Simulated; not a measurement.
A run. Input:

Input:
```yaml
crystal:
  lattice:
    - [-1.51, 1.51, 1.51]
    - [1.51, -1.51, 1.51]
    - [1.51, 1.51, -1.51]
  atoms:
    - { symbol: V, position: [0.0, 0.0, 0.0], spin: 2.0 }
kpoints:
  mp_grid: { grid: [15, 15, 15] }
hamiltonian:
  xc: r2scan
  pseudopotentials: { kind: paw }
magnetization: { spin_polarized: true }
scf:
  occupations: { method: gaussian, width: 0.1 }
relax:
  f_tol: 0.02
  max_steps: 150
  cell: {}
output: { eigenvalues: true, populations: true }
```

Output (shortened):

```
Pseudopotential: V, paw, valence charge 13
Functional definition: r2SCAN
Crystal: 1 atoms, lattice volume = 13.772 Å³
Basis set: ecut = 500 eV, 369 PW (Γ), exchange–correlation on 80×80×80 points (64 copies of the dense FFT grid, shifted against one another)
Bands: 12, of which v1, the nominal top of the filled ones, is band 7 counted from 1 (6 counted from 0)
Symmetry: 48 space group operations
Space group: Im-3m (ITA 229), of the structure as read, at distance tolerance 2.4e-5 Å
k-points: 120 of 3375
Starting moments: Σ|m| = 2 μB on 1 of 1 site
Mixer restart at iter 1: flushing history
Mixer restart at iter 3: flushing history
Mixer restart at iter 11: flushing history
Mixer restart at iter 14: flushing history
WARN: the starting moments were not kept: the SCF closed with an absolute magnetisation of 5.2e-6 μB, where they sum to 2 μB in size (1 site) …
SCF 1 converged in 28 iterations: F = -2917.059189 eV  dr2 = 8.11e-12
relax step   1: F+E_penalty+E_count = -2917.05918945 eV  Δ(F+E_penalty+E_count) = +0.000e0 eV  max|allowed force component| = 0.000e0 eV/Å  Δτ_max = 0.0000 Å  P = -6.955 GPa  Ω = 13.772 Å³  (28 SCF iters, dr2 threshold 1.00e-7 eV, accepted)
Crystal: 1 atoms, lattice volume = 13.159 Å³
Basis set: ecut = 500 eV, 321 PW (Γ), exchange–correlation on 80×80×80 points (64 copies of the dense FFT grid, shifted against one another)
Starting moments: Σ|m| = 2 μB on 1 of 1 site; this step starts from the density that it was given
the search or the solves at the SCF's close seem to have found levels that the self-consistency loop had missed (the run counts 2) …
the starting moments were not kept: the SCF closed with an absolute magnetisation of 6.6e-6 μB, where they sum to 2 μB in size (1 site) …
SCF 2 converged in 15 iterations: F = -2917.070855 eV  dr2 = 4.77e-12
relax step   2: F+E_penalty+E_count = -2917.07085507 eV  Δ(F+E_penalty+E_count) = -1.167e-2 eV  max|allowed force component| = 0.000e0 eV/Å  Δτ_max = 0.0000 Å  P = +1.256 GPa  Ω = 13.159 Å³  energy of the carried Pulay correction = +2.050e-4 eV  (15 SCF …
Crystal: 1 atoms, lattice volume = 13.250 Å³
the starting moments were not kept: the SCF closed with an absolute magnetisation of 5.4e-7 μB, where they sum to 2 μB in size (1 site) …
SCF 3 converged in 16 iterations: F = -2917.071156 eV  dr2 = 1.96e-11
relax step   3: F+E_penalty+E_count = -2917.07115638 eV  Δ(F+E_penalty+E_count) = -3.013e-4 eV  max|allowed force component| = 0.000e0 eV/Å  Δτ_max = 0.0000 Å  P = -0.068 GPa  Ω = 13.250 Å³  energy of the carried Pulay correction = +1.743e-4 eV  (16 SCF …
Crystal: 1 atoms, lattice volume = 13.245 Å³
the starting moments were not kept: the SCF closed with an absolute magnetisation of 1.8e-6 μB, where they sum to 2 μB in size (1 site) …
SCF 4 converged in 11 iterations: F = -2917.071159 eV  dr2 = 4.07e-12
relax step   4: F+E_penalty+E_count = -2917.07115896 eV  Δ(F+E_penalty+E_count) = -2.584e-6 eV  max|allowed force component| = 0.000e0 eV/Å  Δτ_max = 0.0000 Å  P = -0.001 GPa  Ω = 13.245 Å³  energy of the carried Pulay correction = +1.759e-4 eV  (11 SCF …
Crystal: 1 atoms, lattice volume = 13.245 Å³
the starting moments were not kept: the SCF closed with an absolute magnetisation of 3.9e-8 μB, where they sum to 2 μB in size (1 site) …
SCF 5 converged in 10 iterations: F = -2917.071003 eV  dr2 = 7.88e-14
relax step   5: F+E_penalty+E_count = -2917.07100350 eV  Δ(F+E_penalty+E_count) = +1.555e-4 eV  max|allowed force component| = 0.000e0 eV/Å  Δτ_max = 0.0000 Å  P = -0.010 GPa  Ω = 13.245 Å³  stress off target by 9.97e-3 GPa  SCF on the basis re-selected at …
the relaxation's final electronic state is not compared with the one that a single-point calculation of its input finds at the relaxed geometry …
SCF converged after 10 iterations
Stability not checked (another_mixer)
Magnetization: 0.0000 μB (6.5000 up, 6.5000 down)
Absolute magnetization: 0.0000 μB (∫|ρ↑−ρ↓|, with the PAW one-centre terms)
Spin contamination: 0.0000 ħ² per cell (⟨S²⟩ above its minimum at these occupations)
Per-site moments (μB) at R_I (Å): [(3.2917404670730463e-8, 1.064911975797139)]
Free energy (F): -2917.071003 eV
Harris-Foulkes:  -2917.071003 eV  (|F-HF|=9.09e-13)
Internal energy: -2917.063585 eV  (E = F + TS)
E sigma→0 (E₀):  -2917.067294 eV
Entropy (-TS):   -0.007419 eV (-7.419 meV/atom)
Fermi energy:    16.796309 eV
--- Per-component energies (eV) ---
  E_band       = -155.518687
  E_kinetic    = 336.829306
  E_local      = -879.022759  (includes V_loc(G=0)·N_el)
  E_nonlocal   = -45.716635
  E_hartree    = 404.665978
  E_xc         = -126.840120
  E_vxc        = -184.680389  (∫ρ·V_xc dr)
  E_paw        = -1121.259429  (= ΣΔE_a)
  E_vpaw       = -204.633497  (= ΣTr[D̂ρ^β])
  E_aug_tail   = 0.000166  (compensation charges beyond the density's cutoff)
  E_vtau       = 12.373156  (kinetic-family band-sum trace: ∫τ·v_τ [+ j·A + Jᵃ·Aᵃ] dr)
  E_ewald      = -1485.454309
  E_core_change = -0.265781  (= ΣΔE_core)
  E_smearing   = -0.007419  (= −TS)
  E_closure    = 0.000000  (closes the sum)
  Σ components = -2917.071003   (vs F -2917.071003, Δ=0.00e0)
--- Forces (eV/Å), atoms counted from 1 ---
  atom   1  V      0.00000000     0.00000000     0.00000000
  max |Σ_I F_I| component: 0.0 eV/Å
--- Stress (GPa, compression-positive) ---
       -0.009973       0.000000       0.000000
        0.000000      -0.009973       0.000000
        0.000000       0.000000      -0.009973
  P = ⅓ Tr σ = -0.0100 GPa (-0.100 kbar)
--- Band table (eV; the first three rows and the last of 240) ---
  k-point 0 ↑: bands = ["-49.5134", "-21.6183", "-21.6183", "-21.6183", "9.6953", "17.2764", "17.2764", "17.2764", "19.4975", "19.4975", "38.2741", "38.2741"]
  k-point 1 ↑: bands = ["-49.5042", "-21.6630", "-21.6317", "-21.6187", "9.8862", "17.1937", "17.2567", "17.4115", "19.4020", "19.5026", "37.9138", "38.2366"]
  k-point 2 ↑: bands = ["-49.4779", "-21.7882", "-21.6695", "-21.6197", "10.4357", "16.9662", "17.1623", "17.8044", "19.2065", "19.5222", "36.8758", "37.9406"]
  k-point 119 ↓: bands = ["-49.1505", "-22.2858", "-22.2771", "-22.2771", "13.6543", "13.6559", "20.6031", "20.6031", "20.7102", "27.2148", "27.8797", "27.8797"]
--- Relaxed structure (4 steps of the walk, 4 accepted, 1 SCFs on fresh bases) ---
  F+E_penalty+E_count = -2917.07100350 eV   max|allowed force component| = 0.000e0 eV/Å   (the final SCF, on the basis selected at the relaxed cell)
  cell:  # Å, volume = 13.2449 Å³
    - [-1.4904902203387502, 1.4904902203387502, 1.4904902203387502]
    - [1.4904902203387502, -1.4904902203387502, 1.4904902203387502]
    - [1.4904902203387502, 1.4904902203387502, -1.4904902203387502]
  atoms:
    - { symbol: V, position: [0.0, 0.0, 0.0] }
--- Löwdin populations: 1 site ---
  site symbol       q [e]    m [muB]
     0      V     12.8535     0.0000
  spilling = 0.011267 (of n_electrons = 13.000000)
```

Cost: around 50 core-seconds (rough) on shared cores.

The r²SCAN relaxation kept the symmetry of its start. The workflow began spin-polarised and lost its moments.

Potentials: the later of the program's two PAW sets.

The program is a plane-wave DFT code.
